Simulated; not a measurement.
Bulk crystal (AcS) after relaxation:

```cif
data_structure
_symmetry_space_group_name_H-M 'P 1'
_symmetry_Int_Tables_number 1
_cell_length_a 4.7924
_cell_length_b 4.7924
_cell_length_c 4.7924
_cell_angle_alpha 60.000
_cell_angle_beta 60.000
_cell_angle_gamma 60.000
_cell_volume 77.83
loop_
_atom_site_label
_atom_site_type_symbol
_atom_site_fract_x
_atom_site_fract_y
_atom_site_fract_z
_atom_site_occupancy
Ac1 Ac 0.00000 0.00000 0.00000 1
S1 S 0.25000 0.25000 0.25000 1
```

Miller indices refer to the conventional cell of F-43m (No. 216), a = 6.777 Å, b = 6.777 Å, c = 6.777 Å, α = 90.00°, β = 90.00°, γ = 90.00°.

The (111) slab of 6 planes, 8.8 Å thick with 15 Å of vacuum as cut; outer planes S (top) and Ac (bottom).

Method: DFT r2SCAN, scalar-relativistic, plane waves, PAW. Settings: cutoff 600 eV, Γ-centred mesh 9×9×1 on the computed 6-atom cell, Gaussian smearing of 0.10 eV; no spin polarisation. A dipole correction removes the field between periodic images along c.

The slab's inner planes relax by over 3 % too, so it holds no bulk-like region.

Results for the relaxed slab:

- Surface energy (mean of both faces): 0.35 J/m²
- Work function: 2.89 eV (top), 2.75 eV (bottom)
- Dipole of the slab along +c, per cell: -0.0159 e·Å

Relaxation lowers the energy by 0.095 J/m² a face; the largest move is 0.324 Å.

```csv
plane (bottom to top),atoms,"spacing to next, bulk (Å)",relaxed (Å),change (%)
1,Ac,0.978,0.478,-51.2
2,S,2.935,3.036,+3.4
3,Ac,0.978,1.111,+13.5
4,S,2.935,2.912,-0.8
5,Ac,0.978,0.780,-20.3
6,S,,,
```

With no bulk-like middle, the error of these values can't be bounded.

Spin-orbit coupling is left out, which matters for the bands of heavy elements. Spin polarisation was left out, and a magnetic state may lie lower. The zincblende structure is a prototype's; whether AcS takes it wasn't checked. The electron density reaches far into the vacuum, where a semilocal potential decays too fast, so work functions are less certain.

Worked out: the slab's 6 atoms lie 0.858 eV above the same atoms in the bulk. Shared over two faces of 19.89 Å² this is 21.6 meV/Å², and 1 eV/Å² is 16.02 J/m², which gives 0.35 J/m². The cut crosses 1 bond a cell (neighbours within 10 % of the shortest distances), so each costs 0.86 eV on this count. The faces differ by 0.14 eV because the slab carries a dipole: a dipole layer of p per area A shifts the vacuum level by e·p/(ε0·A) = 180.95 V·Å × 0.0159 e·Å / 19.89 Å² = 0.14 eV.

Wall-clock times, where recorded: r2SCAN single point (3 runs, 2 to 6 atoms), 8.6 to 81 s each; r2SCAN relaxation (6 atoms), 6.5 min. They ran on 2 threads of Arm Neoverse V1. Launch command: `dft run input.yaml --threads 2 --pin off --max-ram 5632MiB --backend cpu --events-out ev --progress --plain --runs-dir out`. This isn't a like-for-like benchmark. The hosts were shared with other jobs. The program was a development build.
